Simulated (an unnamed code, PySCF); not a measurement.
A molecule has these computed properties:

- atomisation energy De (CCSD(T)/CBS(def2-TZVPPD,def2-QZVPPD), the unnamed code; geometry B3LYP-D3(BJ)/def2-TZVP (unnamed code). Frozen core, no spin-orbit coupling) = 436.8 kJ/mol
- orbital gap (B3LYP/def2-TZVPD, PySCF; gas phase, geometry r2SCAN-D4/def2-TZVPD) = 6.85 eV
- highest occupied level (ωB97X/def2-TZVPD, PySCF; gas phase, geometry PBE-D3(BJ)/def2-TZVPD) = -10.44 eV
- dipole moment (M06-2X/def2-TZVPD, PySCF; gas phase, geometry PBE-D3(BJ)/def2-TZVPD) = 0.00 D
- orbital gap (PBE/def2-TZVPD, PySCF; gas phase, geometry PBE-D3(BJ)/def2-TZVPD) = 5.42 eV
- mean static polarisability (B3LYP/def2-TZVPD, PySCF; gas phase, geometry r2SCAN-D4/def2-TZVPD) = 29.0 bohr³
- orbital gap (M06-2X/def2-TZVPD, PySCF; gas phase, geometry PBE-D3(BJ)/def2-TZVPD) = 8.59 eV
- dipole moment (B3LYP/def2-TZVPD, PySCF; gas phase, geometry r2SCAN-D4/def2-TZVPD) = 0.0 D
- mean static polarisability (PBE/def2-TZVPD, PySCF; gas phase, geometry PBE-D3(BJ)/def2-TZVPD) = 30.3 bohr³

### Question
To which candidate do these values belong?
A. H2Zn (SMILES [ZnH2])
B. HSZn+ (SMILES [SH][Zn+])
C. H4SiZn (SMILES [SiH3][ZnH])
D. HOZn+ (SMILES [OH][Zn+])

### Answer
A, H2Zn (SMILES [ZnH2]). The others differ: H4SiZn (SMILES [SiH3][ZnH]) has orbital gap 4.44 eV (PBE/def2-TZVPD, PySCF; gas phase, geometry B3LYP-D3(BJ)/def2-TZVP) and orbital gap 7.44 eV (M06-2X/def2-TZVPD, PySCF; gas phase, geometry B3LYP-D3(BJ)/def2-TZVP); HSZn+ (SMILES [SH][Zn+]) has orbital gap 1.05 eV (PBE/def2-TZVPD, PySCF; gas phase, geometry B3LYP-D3(BJ)/def2-TZVP) and mean static polarisability 41.2 bohr³ (PBE/def2-TZVPD, PySCF; gas phase, geometry B3LYP-D3(BJ)/def2-TZVP); HOZn+ (SMILES [OH][Zn+]) has orbital gap 1.53 eV (PBE/def2-TZVPD, PySCF; gas phase, geometry B3LYP-D3(BJ)/def2-TZVP) and orbital gap 3.40 eV (B3LYP/def2-TZVPD, PySCF; gas phase, geometry B3LYP-D3(BJ)/def2-TZVP).
